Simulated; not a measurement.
The relaxed structure here is a generated cell of YN: the first start was made by placing the elements on the sites of a structure type, and the end was not matched to a known phase here, so it may be hypothetical. Known forms of YN include space group No. 225.

One stationary structure of YN. Level of theory: r2SCAN (plane waves to 500 eV, PAW, scalar-relativistic).

```xyz
6
Lattice="6.0040 0.0000 0.0000 -3.0020 5.1996 0.0000 0.0000 0.0000 3.2599" Properties=species:S:1:pos:R:3 pbc="T T T"
Y      3.0020     0.0000     0.0000
Y      1.5010     2.5998     0.0000
Y     -1.5010     2.5998     0.0000
N      0.0000     0.0000     0.0000
N      0.0000     3.4664     1.6299
N      3.0020     1.7332     1.6299
```

**Question.** Determine the symmetry and give the standard cell with its independent sites.

**Answer.** Space group P6/mmm (No. 191); a = b = 6.0040 Å, c = 3.2599 Å, α = β = 90.00°, γ = 120.00°

```tsv
atom	site	symmetry	x	y	z
Y	3f	mmm	0.0000	0.5000	0.0000
N	1a	6/mmm	0.0000	0.0000	0.0000
N	2d	-6m2	0.3333	0.6667	0.5000
```

**Question.** Give the shortest distances between elements (the closest pairs, up to four, under 3.6 Å).

**Answer.** N–Y 2.38 Å; Y–Y 3.00 Å; N–N 3.26 Å.

```yaml
volume_per_atom: 16.96 Å³
band_gap: zero (metallic)
Density of states at the Fermi level: about 0.26 states/eV/atom (0.05 eV Fermi–Dirac broadening, 9×9×14 k-mesh)
```

The run was not spin-polarised, so magnetic states were not tested.

The run could not lose the symmetry of its start: the end is stationary, and may be a saddle point rather than a minimum.

All atoms sit on sites fixed by symmetry, so only the cell could relax.
